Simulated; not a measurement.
LiIn:
```cif
data_In2Li2
_chemical_formula_sum 'In2 Li2'
_space_group_name_H-M_alt 'P 1'
_space_group_IT_number 1
_cell_length_a 4.79459
_cell_length_b 4.79459
_cell_length_c 4.79459
_cell_angle_alpha 60.000
_cell_angle_beta 60.000
_cell_angle_gamma 60.000
loop_
_space_group_symop_operation_xyz
  'x, y, z'
loop_
_atom_site_label
_atom_site_type_symbol
_atom_site_fract_x
_atom_site_fract_y
_atom_site_fract_z
_atom_site_occupancy
In1 In 0.50000 0.50000 0.50000 1
In2 In 0.75000 0.75000 0.75000 1
Li1 Li 0.00000 0.00000 0.00000 1
Li2 Li 0.25000 0.25000 0.25000 1
```

Relaxed with PBEsol.

Problem. Decompose the optical modes at the zone centre into irreducible representations, and say which are infrared and Raman allowed.

Solution. Point group m-3m: Γ_opt = T1u + 2T2g. Infrared: T1u. Raman: T2g.

Problem. Assign frequencies (DFPT, DFT-PBEsol with PAW potentials).

Solution. T2g 132, T1u 195, T2g 280 cm⁻¹.

Space group Fd-3m. The workflow started from an entry of the Crystallography Open Database (COD). Its standing as an ambient phase is unchecked. The cell was relaxed with PBEsol under the symmetry of its start; of distortions, only those at the zone centre were tested. As this level gives no gap, phonon frequencies hold no LO–TO term and depend on the k-mesh and smearing (Fermi–Dirac, 0.1 eV here).

Potentials: the later of the program's two PAW sets.
